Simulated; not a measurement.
The relaxed structure here is a generated cell of Si2Mo: the first start was made by placing the elements on the sites of a structure type, and the end was not matched to a known phase here, so it may be hypothetical. Known forms of Si2Mo include space group No. 139.

The end point of a relaxation of Si2Mo. These are r2SCAN (plane waves to 500 eV, PAW, scalar-relativistic) values and carry that method's errors.

```cif
data_Mo2Si4
_chemical_formula_sum 'Si4 Mo2'
_space_group_name_H-M_alt 'P 1'
_space_group_IT_number 1
_cell_length_a 7.70163
_cell_length_b 7.70163
_cell_length_c 3.39075
_cell_angle_alpha 90.000
_cell_angle_beta 90.000
_cell_angle_gamma 154.168
loop_
_space_group_symop_operation_xyz
  'x, y, z'
loop_
_atom_site_label
_atom_site_type_symbol
_atom_site_fract_x
_atom_site_fract_y
_atom_site_fract_z
_atom_site_occupancy
Si1 Si 0.94062 0.05938 0.75000 1
Si2 Si 0.05938 0.94062 0.25000 1
Si3 Si 0.24865 0.75135 0.75000 1
Si4 Si 0.75135 0.24865 0.25000 1
Mo1 Mo 0.62554 0.37446 0.75000 1
Mo2 Mo 0.37446 0.62554 0.25000 1
```

### Question
Find the space group and the Wyckoff positions (tolerance 0.01 Å).

### Answer
Space group Cmcm (No. 63); a = 3.4430 Å, b = 15.0135 Å, c = 3.3908 Å, α = β = γ = 90.00°

```tsv
atom	site	symmetry	x	y	z
Si	4c	m2m	0.0000	0.0594	0.2500
Si	4c	m2m	0.0000	0.2487	0.7500
Mo	4c	m2m	0.0000	0.3745	0.2500
```

This is the AFLOW prototype A2B_oC12_63_2c_c (C49, as in ZrSi2).

### Question
Give the shortest distances between elements (the closest pairs, up to four, under 3.6 Å).

### Answer
Si–Si 2.42 Å; Mo–Si 2.53 Å; Mo–Mo 3.39 Å.

| Property | Result |
|---|---|
| Volume per atom | 14.61 Å³ |
| Band gap | zero (metallic) |
| Density of states at the Fermi level | about 0.35 states/eV/atom (0.05 eV Fermi–Dirac broadening, 14×14×14 k-mesh) |

No spin polarisation in the result.

The run could not lose the symmetry of its start, so the end can be a saddle point.
